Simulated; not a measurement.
Te2Rh:
```xyz
3
Lattice="3.9639 0.0000 0.0000 -1.9819 3.4328 0.0000 0.0000 0.0000 5.4985" Properties=species:S:1:pos:R:3 pbc="T T T"
Te     0.0000     2.2885     1.3712
Te     1.9819     1.1443     4.1273
Rh     0.0000     0.0000     0.0000
```

Relaxed with PBE. Special points in fractions of this cell's reciprocal vectors: Γ (0.000, 0.000, 0.000); M (0.500, 0.000, 0.000); K (0.333, 0.333, 0.000); A (0.000, 0.000, 0.500); L (0.500, 0.000, 0.500); H (0.333, 0.333, 0.500).

List the band energies nearest the Fermi level at these points for DFT-PBE with PAW potentials.

In eV from the Fermi level; about four levels below and three above (degenerate sets whole), none deeper than 8.9 eV; points with the same levels are listed once.

```csv
k,below,above
Γ,-4.11 -4.11 -2.03 -2.03 -1.06,0.47 0.47 1.91
M,-2.24 -1.65 -1.59 -1.16,1.35 3.14 5.00
K,-1.83 -1.53 -0.61 -0.61,0.82 0.82 4.39
A,-1.68 -0.06 -0.06 -0.01,3.03 3.03 5.10
L,-1.66 -1.45 -1.41 -0.19,1.61 2.55 4.96
H,-2.61 -2.61 -1.77 -1.12 -1.12,2.86 2.86 7.10 7.10
```

Space group P-3m1. The first step of the workflow began from a Materials Project structure, measured or hypothetical; the Crystallography Open Database files this formula in space group No. 164, but the cells were not matched. Its standing as an ambient phase is unchecked. Symmetry was held in the PBE relaxation; its stability against distortions is not shown here. The run is not spin-polarised. A crystal of weakly bound layers computed without a dispersion correction: the cell and the soft elastic constants depend strongly on that. With an odd number of electrons in the cell and no spin polarisation, the count alone makes it a metal. Spin–orbit coupling is left out wherever it is not named.

Potentials: the later of the program's two PAW sets.
